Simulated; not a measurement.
How far is this GaCu3 from the hull?

Method: DFT PBE, scalar-relativistic, plane waves, PAW. All cells share a 420 eV cutoff and Γ-centred k meshes spaced at most about 0.3 Å⁻¹ (about 0.25 or finer for metals, 2π included). No spin polarisation.

The zero of energy is the elements' standard structures at the same level; no fitted shifts are applied.

Temperature and zero-point effects are left out.

The competitors are the elements and 6 reference phases of this chemical system (from databases or known types: Ga2Cu, Ga3Cu, Ga4Cu9, GaCu2, GaCu3, GaCu4), relaxed at the same level; other known phases may be missing.

The candidate was reached from: Ba3N type (P6_3/mcm).

```cif
data_structure
_symmetry_space_group_name_H-M 'P6_3/mcm'
_symmetry_Int_Tables_number 193
_cell_length_a 4.9191
_cell_length_b 4.9191
_cell_length_c 5.0530
_cell_angle_alpha 90.000
_cell_angle_beta 90.000
_cell_angle_gamma 120.000
_cell_volume 105.89
loop_
_atom_site_label
_atom_site_type_symbol
_atom_site_symmetry_multiplicity
_atom_site_Wyckoff_symbol
_atom_site_fract_x
_atom_site_fract_y
_atom_site_fract_z
_atom_site_occupancy
Ga1 Ga 2 b 0.00000 0.00000 0.50000 1
Cu1 Cu 6 g 0.00000 0.52799 0.75000 1
```

**Question.** Is it stable, and against what?

**Answer.** Not the lowest form: another structure of the same formula lies lower. Its formation energy is 0.081 eV/atom. The lowest competing phase at this composition is this:

```json
{"phase": "GaCu3", "space group": "P6_3/mmc (No. 194)", "source": "Materials Project", "share of atoms": "1.0000", "ΔE_f (eV/atom)": "-0.096"}
```

The candidate lies 177 meV/atom above this phase. The candidate matches no cell in the subsets of the Crystallography Open Database and the Materials Project at hand. It is metastable at best. Whether it is a true minimum wasn't tested by phonons.
